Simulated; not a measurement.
Ru (body-centred tetragonal, I4/mmm) at seven volumes, DFT-PBEsol with PAW potentials, shape and atoms relaxed at each. One row is withheld.

```csv
V (Å³/atom),P (GPa)
12.581,36.01
12.996,21.87
13.411,9.98
13.826,0.00
14.240,-8.37
14.655,?
15.070,-21.12
```

Fit the shown pressures and predict the withheld one.

P = (3/2)B₀(x^(7/2) − x^(5/2))[1 + (3/4)(B′ − 4)(x − 1)] with x = (V₀/V)^(2/3). Least squares on the six rows gives V₀ = 13.826 Å³/atom, B₀ = 303 GPa, B′ = 4.89. At V = 14.655, x = 0.9619 and P = -15.31 GPa. The run itself gave -15.34 GPa.

The start of the workflow was typed in or built on a structure type; neither database checked (COD, Materials Project) lists it. It is not the phase usual at ambient conditions (space group No. 194). Symmetry was held in the PBEsol relaxation; whether a distortion lowers the energy is not shown. Magnetic state: ferromagnetic, chosen from 4 collinear starts compared on coarse meshes (ties went to the first, and starts can fall back to one state), not a proven ground state.

Potentials: the earlier of the program's two PAW sets. The files were generated under PBE; for other functionals the program regenerates the frozen cores, and for LDA and PBEsol the local potential too.
